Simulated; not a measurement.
A starting guess for Zr:

```xyz
3
Lattice="5.0598 0.0000 0.0000 -2.5299 4.3819 0.0000 0.0000 0.0000 3.0985" Properties=species:S:1:pos:R:3 pbc="T T T"
Zr     0.0000     0.0000     0.0000
Zr     2.5299     1.4606     1.2910
Zr     0.0000     2.9213     1.8075
```

Question: What pressure and largest force component does PBEsol in a plane-wave PAW code find here?

Answer: -3.3 GPa and 0.51 eV/Å.

Question: Cell and atoms are relaxed under the start's symmetry. What changes?

Answer: The volume shrinks by 3.0 % and the energy changes by -61 meV/atom; space group P6/mmm (from P-3m1). Structure at the end of this first relaxation, on a coarse k-mesh:
```xyz
3
Lattice="4.9755 0.0000 0.0000 -2.4878 4.3090 0.0000 0.0000 0.0000 3.1076" Properties=species:S:1:pos:R:3 pbc="T T T"
Zr     0.0000     0.0000     0.0000
Zr     2.4878     1.4363     1.5537
Zr     0.0000     2.8726     1.5539
```

This is a known high-pressure phase of the composition, computed here at zero pressure and temperature. The PBEsol relaxation kept the symmetry of its start; of distortions, only those at the zone centre were tested. No spin polarisation was allowed.

Potentials: the earlier of the program's two PAW sets. The files were generated under PBE; for other functionals the program regenerates the frozen cores, and for LDA and PBEsol the local potential too.
